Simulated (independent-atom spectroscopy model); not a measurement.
## X-ray reflectivity of Ir / Si

Model calculation of the specular X-ray reflectivity by Parratt recursion with Névot-Croce roughness and Henke factors; no beam divergence or background; θ is the grazing angle of incidence, not 2θ. Photon energy 17479.3 eV; layers from the top.

```
layer  density (g/cm³)  thickness (nm)  roughness of its top (nm)
   Ir            19.44            3.42                       0.83
   Si             2.33       substrate                       0.32
```

(θ (°), log₁₀ R): (0.100, -0.06), (0.150, -0.21), (0.200, -0.38), (0.250, -0.58), (0.300, -0.82), (0.350, -1.10), (0.400, -1.43), (0.450, -1.80), (0.500, -2.24), (0.550, -2.74), (0.600, -3.26), (0.650, -3.53), (0.700, -3.49), (0.750, -3.45), (0.800, -3.48), (0.850, -3.57), (0.900, -3.70), (0.950, -3.86), (1.000, -4.03), (1.050, -4.19), (1.100, -4.35), (1.150, -4.48), (1.200, -4.61), (1.250, -4.73), (1.300, -4.84), (1.350, -4.96), (1.400, -5.08), (1.450, -5.20), (1.500, -5.32), (1.550, -5.44), (1.600, -5.57), (1.650, -5.69), (1.700, -5.81), (1.750, -5.94), (1.800, -6.06), (1.850, -6.19), (1.900, -6.31), (1.950, -6.44), (2.000, -6.57), (2.050, -6.70), (2.100, -6.83), (2.150, -6.96), (2.200, -7.09), (2.250, -7.22), (2.300, -7.36), (2.350, -7.49), (2.400, -7.63), (2.450, -7.77), (2.500, -7.91), (2.550, -8.05), (2.600, -8.19), (2.650, -8.34), (2.700, -8.49), (2.750, -8.63), (2.800, -8.78), (2.850, -8.93)

The reflectivity stays below one half from 0.2° on. Away from its ends the grid shows 1 minimum deeper than 0.02 in log₁₀ R, and log₁₀ R is -8.9 at 2.85°.
